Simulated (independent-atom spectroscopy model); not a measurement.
# X-ray fluorescence of ThSi₂Cu₂

Material: ThSi₂Cu₂, density 8.35 g/cm³ (from a DFT-relaxed cell). Calculated with the Sherman equation for a thick sample under monochromatic light: primary fluorescence only, ideal detector. Only a fixed set of main lines is modelled (Kα, Kβ; from Sc Lℓ, Lη, Lα, Lβ1-4,6,15, Lγ1-3; from Gd Mα and Mβ, which are rough), and Siegbahn partners within 80 eV are merged at their weighted mean. Lines under 1 keV or 0.3 % are left out.

Conditions: 22.163 keV photons, incidence 90°, take-off 30° from the surface.

```csv
energy (keV),assignment,relative intensity,depth (μm)
2.996,"Th Mα1,2",2.9,0.76
3.147,Th Mβ,2.2,0.85
8.041,"Cu Kα1,2",21.7,2.8
8.905,"Cu Kβ1,3",3.6,3.5
11.118,Th Lℓ,4.9,3.9
12.809,Th Lα2,11.1,5.2
12.968,Th Lα1,100.0,5.3
14.511,Th Lη,2.3,6.6
14.970,Th Lβ6,2.2,7.0
15.619,"Th Lβ2,15",32.2,7.5
15.641,Th Lβ4,7.7,7.5
16.202,Th Lβ1,99.3,8.0
16.426,Th Lβ3,5.1,5.5
18.980,Th Lγ1,20.0,7.2
19.304,Th Lγ2,2.0,7.4
19.505,Th Lγ3,2.1,7.6
```

The depth is the 1/e sampling depth of each line in this geometry.

No peak is listed for Si: its lines are not excited, lie outside the range or fall under the cut.
